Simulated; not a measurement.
A relaxation computed with an electronic-structure code, from input to last step.

```yaml
crystal:
  lattice:
    - [-3.345, 3.345, 2.647]
    - [3.345, -3.345, 2.647]
    - [3.345, 3.345, -2.647]
  atoms:
    - { symbol: Hf, position: [0.16, 0.66, 0.82] }
    - { symbol: Hf, position: [0.66, 0.84, 0.5] }
    - { symbol: Hf, position: [0.84, 0.34, 0.18] }
    - { symbol: Hf, position: [0.34, 0.16, 0.5] }
    - { symbol: Ga, position: [0.75, 0.75, 0.0] }
    - { symbol: Ga, position: [0.25, 0.25, 0.0] }
basis:
  ecutwfc: 500
kpoints:
  mp_grid: { grid: [8, 8, 8] }
hamiltonian:
  xc: r2scan
scf:
  occupations: { method: gaussian, width: 0.1 }
output:
  forces: true
  stress: true
  eigenvalues: true
relax:
  adjacent_minimum: "off"
  f_tol: 0.01
  max_steps: 40
```

```bash
dft run input.yaml --threads 1 --pin off --max-ram 2560MiB --backend cpu --events-out ev --progress --plain --runs-dir out
```

Theory: DFT r2SCAN, scalar-relativistic, plane waves, PAW.

Of 5 frames 5 are shown, positions in Å and forces in eV/Å; the SCF threshold varies from step to step. The mark taken_back stands on steps that the optimiser undid.

```xyz
6
Lattice="-3.3450 3.3450 2.6470 3.3450 -3.3450 2.6470 3.3450 3.3450 -2.6470" Properties=species:S:1:pos:R:3:forces:R:3 pbc="T T T" step=1 free_energy_over_end_meV_per_atom=11.71
Hf    4.4154    1.0704    0.0000   -0.4556   -0.4556    0.0000
Hf    2.2746    1.0704    2.6470    0.4556   -0.4556    0.0000
Hf   -1.0704    2.2746    2.6470    0.4556    0.4556    0.0000
Hf    1.0704    2.2746    0.0000   -0.4556    0.4556    0.0000
Ga    0.0000    0.0000    3.9705    0.0000    0.0000    0.0000
Ga    0.0000    0.0000    1.3235    0.0000    0.0000    0.0000
6
Lattice="-3.3450 3.3450 2.6470 3.3450 -3.3450 2.6470 3.3450 3.3450 -2.6470" Properties=species:S:1:pos:R:3:forces:R:3 pbc="T T T" step=2 free_energy_over_end_meV_per_atom=109.61 taken_back
Hf    4.2775    0.9325    0.0000    1.7859    1.7859    0.0000
Hf    2.4125    0.9325    2.6470   -1.7859    1.7859    0.0000
Hf   -0.9325    2.4125    2.6470   -1.7859   -1.7859    0.0000
Hf    0.9325    2.4125    0.0000    1.7859   -1.7859    0.0000
Ga    0.0000    0.0000    3.9705    0.0000    0.0000    0.0000
Ga    0.0000    0.0000    1.3235    0.0000    0.0000    0.0000
6
Lattice="-3.3450 3.3450 2.6470 3.3450 -3.3450 2.6470 3.3450 3.3450 -2.6470" Properties=species:S:1:pos:R:3:forces:R:3 pbc="T T T" step=3 free_energy_over_end_meV_per_atom=3.31
Hf    4.3590    1.0140    0.0000    0.2643    0.2643    0.0000
Hf    2.3310    1.0140    2.6470   -0.2643    0.2643    0.0000
Hf   -1.0140    2.3310    2.6470   -0.2643   -0.2643    0.0000
Hf    1.0140    2.3310    0.0000    0.2643   -0.2643    0.0000
Ga    0.0000    0.0000    3.9705    0.0000    0.0000    0.0000
Ga    0.0000    0.0000    1.3235    0.0000    0.0000    0.0000
6
Lattice="-3.3450 3.3450 2.6470 3.3450 -3.3450 2.6470 3.3450 3.3450 -2.6470" Properties=species:S:1:pos:R:3:forces:R:3 pbc="T T T" step=4 free_energy_over_end_meV_per_atom=0.01
Hf    4.3768    1.0318    0.0000    0.0170    0.0170    0.0000
Hf    2.3132    1.0318    2.6470   -0.0170    0.0170    0.0000
Hf   -1.0318    2.3132    2.6470   -0.0170   -0.0170    0.0000
Hf    1.0318    2.3132    0.0000    0.0170   -0.0170    0.0000
Ga    0.0000    0.0000    3.9705    0.0000    0.0000    0.0000
Ga    0.0000    0.0000    1.3235    0.0000    0.0000    0.0000
6
Lattice="-3.3450 3.3450 2.6470 3.3450 -3.3450 2.6470 3.3450 3.3450 -2.6470" Properties=species:S:1:pos:R:3:forces:R:3 pbc="T T T" step=5 free_energy_over_end_meV_per_atom=0.00
Hf    4.3782    1.0332    0.0000   -0.0016   -0.0016    0.0000
Hf    2.3118    1.0332    2.6470    0.0016   -0.0016    0.0000
Hf   -1.0332    2.3118    2.6470    0.0016    0.0016    0.0000
Hf    1.0332    2.3118    0.0000   -0.0016    0.0016    0.0000
Ga    0.0000    0.0000    3.9705    0.0000    0.0000    0.0000
Ga    0.0000    0.0000    1.3235    0.0000    0.0000    0.0000
```


Spin–orbit coupling is left out, which can shift energies with elements as heavy as these.

Cost: a run of the r2SCAN relaxation behind this (6 atoms in its input) took 6.5 min of wall time on one thread of Arm Neoverse V2, with a peak memory of 0.95 GiB. The host was shared, so the time is rough. The program was a development build.
